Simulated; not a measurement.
**KCr₃O₈, first-principles data**

KCr3O8:
```
KCr3O8
1.0
    4.27512     2.71951     0.00000
   -4.27512     2.71951     0.00000
   -0.68078     0.00000     7.61900
K Cr O
1 3 8
Direct
  0.00000   0.00000   0.00000
  0.00000   0.00000   0.50000
  0.37355   0.62645   0.70421
  0.62645   0.37355   0.29579
  0.22450   0.77550   0.55437
  0.77550   0.22450   0.44563
  0.68274   0.31726   0.10265
  0.31726   0.68274   0.89735
  0.77001   0.73331   0.31919
  0.22999   0.26669   0.68081
  0.73331   0.77001   0.68081
  0.26669   0.22999   0.31919
```
The run is spin-polarised; directions of the spins, atom by atom: 0 ↓ 0 0 0 0 0 0 0 0 0 0.

Space group C2/m (No. 12); conventional cell a = 8.5502 Å, b = 5.4390 Å, c = 7.6494 Å, α = 90.00°, β = 95.11°, γ = 90.00°.

Method: plane-wave PAW r²SCAN. Geometry: relaxed at this level of theory. Other levels are named where they apply.

Cell and energy:

```yaml
volume_per_atom: 14.76 Å³
density: 3.03 g/cm³
Formation energy from the elements (no fitted shifts): -2.03 eV/atom
```

Electronic structure:

```yaml
band_gap: 1.22 eV (indirect)
valence_band_maximum: at L2 (k = 0.000, 0.500, 0.500 in fractions of the reciprocal vectors)
conduction_band_minimum: at Γ
smallest_direct_gap_on_the_standard_path: 1.41 eV
electron_effective_mass: 0.77, 1.2, 4.3 mₑ (principal values)
hole_effective_mass: 1.1, 13, 23 mₑ (principal values)
```

Magnetism:

```yaml
magnetic_order: ferromagnetic
net_moment: 0.25 μB per atom
```

Mechanics:

```yaml
Bulk modulus (Birch–Murnaghan fit): 27.4 GPa
Pressure derivative B′: 4.7
```

Charges:

```yaml
bader_charges: K +0.91, Cr +1.99 to +2.20, O -0.97 to -0.80 e
```

The first step of the workflow began from a Materials Project structure, measured or hypothetical; the Crystallography Open Database files this formula in space group No. 12, but the cells were not matched. Its standing as an ambient phase is unchecked. The r²SCAN relaxation kept the symmetry of its start; its stability against distortions is not shown here. Ferromagnetic order is the only one tried: the primitive cell holds a single Cr with a large moment, so antiferromagnetic order between such Cr atoms would need a larger cell. The magnetic ground state is therefore open. Other orbital occupations within this spin state were not tried. No Hubbard U is applied. The references are the lowest solids computed at this level, not always the standard phases (solids in place of the gases).

Potentials: the earlier of the program's two PAW sets. The files were generated under PBE; for other functionals the program regenerates the frozen cores, and for LDA and PBEsol the local potential too.
